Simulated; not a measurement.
Here is the system:

HBr:
```yaml
crystal:
  lattice:
    - [3.13452, -2.64466, 0.00000]
    - [3.13452, 2.64466, 0.00000]
    - [0.00000, 0.00000, 5.43998]
  atoms:
    - { symbol: H, position: [0.06080, 0.93920, 0.81670] }
    - { symbol: H, position: [0.93920, 0.06080, 0.31670] }
    - { symbol: Br, position: [0.25487, 0.74513, 0.00430] }
    - { symbol: Br, position: [0.74513, 0.25487, 0.50430] }
```

This is the r²SCAN+D4-relaxed structure. x, y and z are the axes in which the lattice vectors are written.

### Question
All from r²SCAN+D4 in a plane-wave PAW code, unless another level is named. Predict the Bader charges.

### Answer
H +0.20, Br -0.20 e.

### Question
Give the electronic dielectric constant ε∞ (DFPT).

### Answer
2.33 (xx), 2.82 (yy), 2.94 (zz).

### Question
Give the Born charges (a third of the trace).

### Answer
H +0.52, Br -0.52 e.

### Question
And the static dielectric constant ε0 (ions relaxed, cell fixed)?

### Answer
2.48 (xx), 3.79 (yy), 5.25 (zz).

### Question
Predict the largest static χ(2) component.

### Answer
13 pm/V.

Space group Cmc2_1. The workflow started from an entry of the Crystallography Open Database (COD), which files this formula under 3 space groups. The r²SCAN+D4 relaxation kept the symmetry of its start; of distortions, only those at the zone centre were tested. The substance is a gas or liquid at ambient conditions. Spin–orbit coupling is left out wherever it is not named.

Potentials: the later of the program's two PAW sets.
